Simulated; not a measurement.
With PBEsol in a plane-wave PAW code, NbN in the NiAs type structure (P6_3/mmc) relaxes to a = 2.906 Å, c = 5.814 Å. Nb has 6 nearest neighbours from 2.22 Å (octahedral); N has 6 nearest neighbours from 2.22 Å (trigonal prismatic). Against the elements it lies at -1.17 eV/atom, with no fitted shifts.

Electronic character: metallic (no gap). Gap from PBEsol with spin–orbit coupling: none (metallic).

An equation-of-state fit gives a bulk modulus of 327 GPa. The relaxed-ion elastic constants in GPa are C11 = 504, C12 = 260, C13 = 166, C33 = 806, C44 = 275. The elastic constants imply a Debye temperature near 735 K. Bader charges are Nb +1.57, N -1.57 e.

The first step of the workflow began from a Materials Project structure, measured or hypothetical; the Crystallography Open Database files this formula in space group No. 194, but the cells were not matched. It is not the phase usual at ambient conditions (space group No. 225). Symmetry was held in the PBEsol relaxation; whether a distortion lowers the energy is not shown. No spin polarisation was allowed. As this level gives no gap, shear constants depend on the k-mesh and smearing (Fermi–Dirac, 0.1 eV here). The references are the lowest solids computed at this level, not always the standard phases (solids in place of the gases). Spin–orbit coupling is left out wherever it is not named.

Potentials: the later of the program's two PAW sets.
